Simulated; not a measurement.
Input file for the program:

Input:
```yaml
crystal:
  lattice:
    - [2.8152474206, 1.6253838561, 4.770874853]
    - [-2.8152474206, 1.6253838561, 4.770874853]
    - [0.0, -3.2507677122, 4.770874853]
  atoms:
    - { symbol: Y, position: [0.5185403433, 0.5185403433, 0.5185403433], spin: 0.0 }
    - { symbol: Y, position: [0.0185403433, 0.0185403433, 0.0185403433], spin: 0.0 }
    - { symbol: Nb, position: [0.7890910529, 0.7890910529, 0.7890910529], spin: -0.1 }
    - { symbol: Nb, position: [0.2890910529, 0.2890910529, 0.2890910529], spin: -0.1 }
    - { symbol: N, position: [0.9607314481, 0.1447595142, 0.5685676414], spin: 0.37 }
    - { symbol: N, position: [0.5685676414, 0.9607314481, 0.1447595142], spin: 0.37 }
    - { symbol: N, position: [0.1447595142, 0.5685676414, 0.9607314481], spin: 0.37 }
    - { symbol: N, position: [0.0685676414, 0.6447595142, 0.4607314481], spin: 0.37 }
    - { symbol: N, position: [0.6447595142, 0.4607314481, 0.0685676414], spin: 0.37 }
    - { symbol: N, position: [0.4607314481, 0.0685676414, 0.6447595142], spin: 0.37 }
kpoints:
  mp_grid: { grid: [9, 9, 9] }
  band_path:
    path:
      - [[0.0, 0.0, 0.0], [0.5, 0.5, 0.5], [0.7559540727, 0.2440459273, 0.5]]  # Γ-T-H_2
      - [[0.5, -0.2440459273, 0.2440459273], [0.5, 0.0, 0.0], [0.0, 0.0, 0.0], [0.3720229636, -0.3720229636, 0.0]]  # H_0-L-Γ-S_0
      - [[0.6279770364, 0.0, 0.3720229636], [0.5, 0.0, 0.5], [0.0, 0.0, 0.0]]  # S_2-F-Γ
    npoints: 16
basis: { xc_grid: 2 }
hamiltonian:
  xc: pbe
  pseudopotentials: { paw: { folder: ./paw }, kind: paw }
magnetization: { spin_polarized: true }
scf:
  n_extra_bands: 22
  convergence: { dr2_threshold: 0.0000000001 }
  occupations: { method: gaussian, width: 0.05 }
checkpoint: { write: metal.run }
output:
  forces: true
  stress: true
  eigenvalues: true
  cutoff_correction: 700 eV
  dos:
    e_range: [-15.0, 12.0]
    de: 0.05
    nscf_kmesh: { grid: [14, 14, 14] }
    projected: { site_lists: { cell: [N, Nb, Y] } }
```

Output (shortened):

```
Pseudopotential: Y, paw, valence charge 11
Pseudopotential: Nb, paw, valence charge 13
Pseudopotential: N, paw, valence charge 5
Functional definition: PBE
Crystal: 10 atoms, lattice volume = 130.985 Å³
Basis set: ecut = 420 eV, 2565 PW (Γ), exchange–correlation on 80×80×80 points (8 copies of the dense FFT grid, shifted against one another)
Bands: 61, of which v1, the nominal top of the filled ones, is band 39 counted from 1 (38 counted from 0)
Symmetry: 6 space group operations
Space group: R3c (ITA 161), of the structure as read, at distance tolerance 5.1e-5 Å
k-points: 85 of 729 (time reversal used)
Starting moments: Σ|m| = 2.42 μB on 8 of 10 sites
SCF iter   1: F=—  HF=-19100.779541 eV  |F-HF|=—  |Δ(HF+E_count)|=         —  Δρ=3.12e-2 (↑2.75e-2 ↓3.12e-2)  dr2=5.35e0  dr2_m=1.53e-1  M=0.703 μB ∫|m|=0.783 μB  β_m=0.30  ethr=3.10e-3  ⟨swp⟩=5.1  Hψ=39974  notcnv=0  defer=780
Mixer restart at iter 1: flushing history
preconditioner: auto → Kerker (q_TF=auto, 2.502 Å⁻¹)
spin=Collinear: Kerker preconditioning applied to the charge; magnetization (m = ρ↑ − ρ↓) channel mixes plain (no charge-response kernel on spin).
SCF iter   2: F=—  HF=-19106.008588 eV  |F-HF|=—  |Δ(HF+E_count)|=    5.23e0  Δρ=2.37e-2 (↑2.11e-2 ↓2.37e-2)  dr2=3.45e0  dr2_m=1.30e-2  M=1.255 μB ∫|m|=1.337 μB  β_m=0.65  ethr=3.10e-3  ⟨swp⟩=2.0  Hψ=13132  notcnv=0  defer=2433
SCF iter   3: F=—  HF=-19115.135527 eV  |F-HF|=—  |Δ(HF+E_count)|=    9.13e0  Δρ=1.11e-2 (↑1.11e-2 ↓9.21e-3)  dr2=6.04e-1  dr2_m=8.69e-3  M=1.964 μB ∫|m|=2.159 μB  β_m=0.79  ethr=3.10e-3  ⟨swp⟩=2.6  Hψ=15733  notcnv=0  defer=2506
SCF iter   4: F=—  HF=-19114.883903 eV  |F-HF|=—  |Δ(HF+E_count)|=   2.52e-1  Δρ=4.34e-3 (↑4.34e-3 ↓4.05e-3)  dr2=7.80e-2  dr2_m=4.92e-4  M=1.993 μB ∫|m|=2.265 μB  β_m=0.90  ethr=7.74e-4  ⟨swp⟩=2.8  Hψ=17034  notcnv=0  defer=2577
SCF iter   5: F=—  HF=-19115.076244 eV  |F-HF|=—  |Δ(HF+E_count)|=   1.92e-1  Δρ=1.03e-3 (↑9.87e-4 ↓1.03e-3)  dr2=1.04e-2  dr2_m=8.91e-5  M=1.987 μB ∫|m|=2.255 μB  β_m=0.95  ethr=1.00e-4  ⟨swp⟩=2.0  Hψ=16655  notcnv=0  defer=2577
SCF iter   6: F=—  HF=-19115.078342 eV  |F-HF|=—  |Δ(HF+E_count)|=   2.10e-3  Δρ=4.83e-4 (↑4.83e-4 ↓4.35e-4)  dr2=1.88e-3  dr2_m=6.24e-5  M=1.986 μB ∫|m|=2.254 μB  β_m=0.97  ethr=1.33e-5  ⟨swp⟩=2.3  Hψ=14056  notcnv=0  defer=2577
SCF iter   7: F=—  HF=-19115.078454 eV  |F-HF|=—  |Δ(HF+E_count)|=   1.12e-4  Δρ=1.64e-4 (↑1.64e-4 ↓1.30e-4)  dr2=1.63e-4  dr2_m=2.83e-6  M=1.986 μB ∫|m|=2.255 μB  β_m=0.99  ethr=2.41e-6  ⟨swp⟩=2.5  Hψ=14294  notcnv=0  defer=2577
SCF iter   8: F=—  HF=-19115.078476 eV  |F-HF|=—  |Δ(HF+E_count)|=   2.15e-5  Δρ=5.96e-5 (↑5.96e-5 ↓4.67e-5)  dr2=1.88e-5  dr2_m=1.46e-7  M=1.986 μB ∫|m|=2.256 μB  β_m=0.99  ethr=2.09e-7  ⟨swp⟩=2.0  Hψ=14293  notcnv=0  defer=2577
SCF iter  14: F=-19115.078485 eV  HF=-19115.078485 eV  |F-HF|=1.09e-11  |Δ(HF+E_count)|=    0.00e0  Δρ=8.99e-9 (↑8.06e-9 ↓8.99e-9)  dr2=4.44e-13  dr2_m=2.20e-15  M=1.986 μB ∫|m|=2.255 μB  ethr=1.00e-12  ⟨swp⟩=9.2  Hψ=49065  notcnv=0
SCF 1 converged in 14 iterations: F = -19115.078485 eV  dr2 = 4.44e-13
NSCF: frozen V_eff on 115 k-points
NSCF: frozen V_eff on 288 k-points
SCF converged after 14 iterations
Magnetization: 1.9861 μB (39.9931 up, 38.0069 down)
Absolute magnetization: 2.2572 μB (∫|ρ↑−ρ↓|, with the PAW one-centre terms)
Spin contamination: 0.0166 ħ² per cell (⟨S²⟩ above its minimum at these occupations)
Per-site moments (μB) at R_I (Å): [(0.009230795537049764, 0.9760560003651529), (0.009230795537049625, 0.9760560003651533), (-0.028151101002371847, 0.8177337879432691), (-0.028151101002371892, 0.8177337879432691), (0.2797610868538914, 0.8177337879432691), …
Free energy (F): -19115.078485 eV
Harris-Foulkes:  -19115.078485 eV  (|F-HF|=1.09e-11)
Internal energy: -19115.073688 eV  (E = F + TS)
E sigma→0 (E₀):  -19115.076086 eV
Entropy (-TS):   -0.004796 eV (-0.480 meV/atom)
Estimated correction to a cutoff of 700 eV: -0.016429 eV
Fermi energy:    11.393036 eV
--- Per-component energies (eV) ---
  E_band       = -339.606836
  E_kinetic    = 2141.684970
  E_local      = -3646.210400  (includes V_loc(G=0)·N_el)
  E_nonlocal   = 444.208055
  E_hartree    = 1206.479710
  E_xc         = -1047.600302
  E_vxc        = -1266.752729  (∫ρ·V_xc dr)
  E_paw        = -12557.614790  (= ΣΔE_a)
  E_vpaw       = -425.501450  (= ΣTr[D̂ρ^β])
  E_aug_tail   = 0.005292  (compensation charges beyond the density's cutoff)
  E_ewald      = -5656.026223
  E_smearing   = -0.004796  (= −TS)
  E_closure    = 0.000000  (closes the sum)
  Σ components = -19115.078485   (vs F -19115.078485, Δ=0.00e0)
  [band-id]    e_kinetic+e_local+e_nonlocal+2·e_hartree+e_vxc+e_vpaw+e_augmentation_tail = -339.606842   (vs E_band -339.606836, Δ=-5.35e-6)
--- Forces (eV/Å), atoms counted from 1 ---
  atom   1  Y      0.00000000     0.00000000    -0.00003805
  atom   2  Y      0.00000000     0.00000000    -0.00003805
  atom   3  Nb     0.00000000     0.00000000     0.00252275
  atom   4  Nb     0.00000000     0.00000000     0.00252275
  atom   5  N      0.00030719    -0.00063295    -0.00082824
  atom   6  N      0.00039456     0.00058251    -0.00082824
  atom   7  N     -0.00070175     0.00005044    -0.00082824
  atom   8  N      0.00070175     0.00005044    -0.00082824
  atom   9  N     -0.00030719    -0.00063295    -0.00082824
  atom  10  N     -0.00039456     0.00058251    -0.00082824
  max |Σ_I F_I| component: 6.82e-8 eV/Å
--- Stress (GPa, compression-positive) ---
        0.010499       0.000000       0.000000
        0.000000       0.010499       0.000000
        0.000000       0.000000       0.001518
  P = ⅓ Tr σ = 0.0075 GPa (0.075 kbar)
--- Band table (eV; the first three rows and the last of 170) ---
  k-point 0 ↑: bands = ["-43.0581", "-43.0529", "-29.5690", "-29.5500", "-19.2690", "-19.2690", "-19.2309", "-19.2056", "-19.2056", "-19.1626", "-9.7822", "-9.7625", "-9.7625", "-9.6281", "-9.6006", "-9.6006", "-2.6558", "-1.3768", "-1.3768", "-0.6240", …
  k-point 1 ↑: bands = ["-43.0579", "-43.0530", "-29.5685", "-29.5506", "-19.2675", "-19.2672", "-19.2288", "-19.2076", "-19.2073", "-19.1646", "-9.7801", "-9.7581", "-9.7550", "-9.6380", "-9.6058", "-9.6056", "-2.5812", "-1.3618", "-1.3583", "-0.6781", …
  k-point 2 ↑: bands = ["-43.0575", "-43.0535", "-29.5669", "-29.5523", "-19.2626", "-19.2619", "-19.2229", "-19.2134", "-19.2124", "-19.1705", "-9.7725", "-9.7452", "-9.7363", "-9.6634", "-9.6205", "-9.6189", "-2.3714", "-1.3162", "-1.3047", "-0.8117", …
  k-point 84 ↓: bands = ["-43.0919", "-43.0917", "-29.5511", "-29.5501", "-19.2877", "-19.2820", "-19.2692", "-19.2680", "-19.2383", "-19.2334", "-9.7406", "-9.7225", "-9.6832", "-9.6649", "-9.6492", "-9.6261", "-1.2840", "-1.1677", "-0.6677", "-0.6134", …
```

Cost: about 16 core-minutes (a rough figure) on shared cores.

The start of the workflow was typed in or built on a structure type; neither database checked (COD, Materials Project) lists it. Whether it is the stable phase at ambient conditions was not checked. The PBE relaxation kept the symmetry of its start; its stability against distortions is not shown here. Magnetic state: ferromagnetic, the only order run, not a proven ground state. No Hubbard U is applied. Spin–orbit coupling is left out wherever it is not named.

Potentials: the earlier of the program's two PAW sets.

The program is a plane-wave DFT code.
